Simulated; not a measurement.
BeSnN₂:
```
BeSnN2
1.0
    1.64552     0.95004     5.25472
   -1.64552     0.95004     5.25472
    0.00000    -1.90008     5.25472
Sn Be N
1 1 2
Direct
  0.50000   0.50000   0.50000
  0.00000   0.00000   0.00000
  0.90299   0.90299   0.90299
  0.09701   0.09701   0.09701
```

Tensor components refer to the Cartesian frame of this cell.

### Question
Give the high-frequency dielectric tensor and the Born effective charge tensors of the independent atoms from DFPT, plane-wave PAW PBEsol.

### Answer

ε∞:
```
6.51  0.00  0.00
0.00  6.51  0.00
0.00  0.00  5.81
```
Z* of atom 1 (Sn), rows: field, columns: displacement, in e:
```
4.58  0.00  0.00
0.00  4.58  0.00
0.00  0.00  2.82
```
Z* of atom 2 (Be), rows: field, columns: displacement, in e:
```
0.87  0.00  0.00
0.00  0.87  0.00
0.00  0.00  2.93
```
Z* of atom 3 (N), rows: field, columns: displacement, in e:
```
-2.73   0.00   0.00
 0.00  -2.73   0.00
 0.00   0.00  -2.88
```

Space group R-3m. The start of the workflow was typed in or built on a structure type; neither database checked (COD, Materials Project) lists it. Its standing as an ambient phase is unchecked. The cell was relaxed with PBEsol under the symmetry of its start; of distortions, only those at the zone centre were tested. Scalar-relativistic: spin–orbit coupling is off unless named, which matters more the heavier the elements.

Potentials: the earlier of the program's two PAW sets. The files were generated under PBE; for other functionals the program regenerates the frozen cores, and for LDA and PBEsol the local potential too.
